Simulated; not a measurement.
BeSe in space group Pm-3n (No. 223; Be on 6c, Se on 6d) at seven volumes, plane-wave PAW PBE, scaled uniformly. One row is withheld.

```json
[
 {"V (Å³/atom)": "19.701", "P (GPa)": "?", "gap on the k-mesh (eV)": "?"},
 {"V (Å³/atom)": "20.351", "P (GPa)": "4.06", "gap on the k-mesh (eV)": "2.59"},
 {"V (Å³/atom)": "21.000", "P (GPa)": "1.88", "gap on the k-mesh (eV)": "2.64"},
 {"V (Å³/atom)": "21.650", "P (GPa)": "0.00", "gap on the k-mesh (eV)": "2.69"},
 {"V (Å³/atom)": "22.299", "P (GPa)": "-1.62", "gap on the k-mesh (eV)": "2.73"},
 {"V (Å³/atom)": "22.949", "P (GPa)": "-3.03", "gap on the k-mesh (eV)": "2.76"},
 {"V (Å³/atom)": "23.598", "P (GPa)": "-4.24", "gap on the k-mesh (eV)": "2.79"}
]
```

Task: Fit the shown pressures and predict the withheld one.

Result: Third-order Birch–Murnaghan: P = (3/2)B₀(x^(7/2) − x^(5/2))[1 + (3/4)(B′ − 4)(x − 1)] with x = (V₀/V)^(2/3). Least squares on the six rows gives V₀ = 21.650 Å³/atom, B₀ = 58.18 GPa, B′ = 3.88. At V = 19.701, x = 1.0649 and P = 6.59 GPa. The run itself gave 6.58 GPa.

Task: Do the same for the gap.

Result: A parabola in y = ln(V/V₀) gives E_g = 2.69 + (1.4)y + (-3)y² eV; at y = -0.0943 that is 2.53 eV. The run gave 2.53 eV.

The start of the workflow was typed in or built on a structure type; neither database checked (COD, Materials Project) lists it. COD files the formula under space group No. 216. Whether it is the stable phase at ambient conditions was not checked. Symmetry was held in the PBE relaxation; its stability against distortions is not shown here. The volume moved by 20 % from the start of the relaxation. Scalar-relativistic: spin–orbit coupling is off unless named, which matters more the heavier the elements.

Potentials: the earlier of the program's two PAW sets.
